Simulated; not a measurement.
Zr2Si:
Space group I4/mcm (No. 140); a = b = 6.631 Å, c = 5.295 Å, α = β = γ = 90.00°

```tsv
atom	site	symmetry	x	y	z
Zr	8h	m.2m	0.1576	0.3424	0.0000
Si	4a	422	0.0000	0.0000	0.2500
```
(The calculation used a cell of 6 atoms; values per cell refer to that cell.)

Relaxed at zero pressure with plane-wave PAW r²SCAN.

**Question.** The volume is lowered by 3 % and shape and atoms relax at that volume. What pressure results, and how do the axes share the change?

**Answer.** 4.2 GPa; a -1.0 %, b -1.0 %, c -0.9 %; the energy rises by 7 meV/atom.

**Question.** Give the new structure.

**Answer.** 
Space group I4/mcm (No. 140); a = b = 6.561 Å, c = 5.246 Å, α = β = γ = 90.00°

```tsv
atom	site	symmetry	x	y	z
Zr	8h	m.2m	0.1572	0.3428	0.0000
Si	4a	422	0.0000	0.0000	0.2500
```

The phase is kept; no other phase was compared at this pressure.

The workflow started from a Materials Project entry (that database holds measured and hypothetical structures alike); the Crystallography Open Database files this formula in space group No. 140, but the cells were not matched. Its standing as an ambient phase is unchecked. The r²SCAN relaxation kept the symmetry of its start; its stability against distortions is not shown here. The run is not spin-polarised.

Potentials: the later of the program's two PAW sets.
